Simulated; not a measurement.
A starting guess for B:

```yaml
crystal:
  lattice:
    - [-2.31270, 2.31270, 2.31270]
    - [2.31270, -2.31270, 2.31270]
    - [2.31270, 2.31270, -2.31270]
  atoms:
    - { symbol: B, position: [0.00000, 0.25000, 0.50000] }
    - { symbol: B, position: [0.25000, 0.50000, 0.00000] }
    - { symbol: B, position: [0.50000, 0.00000, 0.25000] }
    - { symbol: B, position: [0.25000, 0.25000, 0.25000] }
```

Question: What pressure does DFT-r²SCAN with PAW potentials find here?

Answer: 1.0 GPa.

Question: Cell and atoms are relaxed under the start's symmetry. What changes?

Answer: The volume grows by 0.9 % and the energy changes by 0 meV/atom; space group I4_132. Structure at the end of this first relaxation, on a coarse k-mesh:
```yaml
crystal:
  lattice:
    - [-2.31942, 2.31942, 2.31942]
    - [2.31942, -2.31942, 2.31942]
    - [2.31942, 2.31942, -2.31942]
  atoms:
    - { symbol: B, position: [0.00000, 0.25000, 0.50000] }
    - { symbol: B, position: [0.25000, 0.50000, 0.00000] }
    - { symbol: B, position: [0.50000, 0.00000, 0.25000] }
    - { symbol: B, position: [0.25000, 0.25000, 0.25000] }
```

The start of the workflow was typed in or built on a structure type; neither database checked (COD, Materials Project) lists it. It is not the phase usual at ambient conditions (space group No. 166). Symmetry was held in the r²SCAN relaxation; its stability against distortions is not shown here.

Potentials: the earlier of the program's two PAW sets. The files were generated under PBE; for other functionals the program regenerates the frozen cores, and for LDA and PBEsol the local potential too.
